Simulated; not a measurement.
**Cs3Tl2Cl9: gradients before and after relaxing the atoms**

Start: a structure deposited in the COD, taken as it stands.

Space group R-3c:H (No. 167); a = 12.7957, c = 18.2975 Å, γ = 120.00°.

```csv
site,Wyckoff,site symmetry,x,y,z
Cs,18e,.2,0.0003,0.6667,0.4167
Tl,12c,3.,0.0000,0.0000,0.8480
Cl11,18e,.2,0.1530,0.0000,0.7500
Cl17,36f,1,0.5003,0.8407,0.5857
```

One atom of each set is listed; the run and its k-mesh use a cell of 28 atoms with edges of 9.58, 9.58, 9.58 Å.

Computed with an electronic-structure code: DFT, PBE, plane waves and PAW, scalar-relativistic, 420 eV cutoff, Γ-centred 3×3×3 k-points, Fermi–Dirac smearing 0.02 eV.

The largest force at the start is 1.1 eV/Å. Relaxing the ions at fixed cell moves them by 0.140 Å at most (atom 28, Cl) and 0.105 Å rms.

| site | moved (Å) | first shell before | first shell after | V_zz before (10²¹ V/m²) | η before |
| --- | --- | --- | --- | --- | --- |
| Cs | 0.058 | 12 Cl at 3.62–3.83 Å | 12 Cl at 3.62–3.77 Å | -2.53 | 0.75 |
| Tl | 0.082 | 6 Cl at 2.54–2.65 Å | 6 Cl at 2.52–2.76 Å | 3.20 | 0.00 |
| Cl11 | 0.064 | 2 Tl at 2.65 Å, angle 85° | 2 Tl at 2.76 Å, angle 86° | -10.44 | 0.29 |
| Cl17 | 0.140 | 1 Tl at 2.54 Å | 1 Tl at 2.52 Å | 17.75 | 0.12 |

**Question.** What are V_zz and η after the relaxation?

**Answer.** 

```csv
site,V_zz after,η after,change of V_zz
Cs,1.13,0.34,–
Tl,11.29,0.00,+8.09
Cl11,-10.18,0.17,+0.26
Cl17,18.48,0.08,+0.73
```

The largest change of V_zz along a kept axis is on Tl, from 3.20 to 11.29. On Cs the largest principal value lies along another axis in the second run, so the two V_zz can't be compared directly.

Spin–orbit coupling is left out, which by the program's warning shifts gradients at and beside heavy atoms such as Tl by some per cent, and by up to a factor of two.

Time and hardware: of two timed runs behind this (inputs of 28 atoms), the shorter needed 62 s of wall time and the longer 2.2 min, on 2 threads of Arm Neoverse V1. Launch command: `dft run input.yaml --threads 2 --pin off --max-ram 5120MiB --backend cpu --events-out ev --progress --plain --runs-dir out`. The hosts were shared, so the times are rough. The program was a development build.
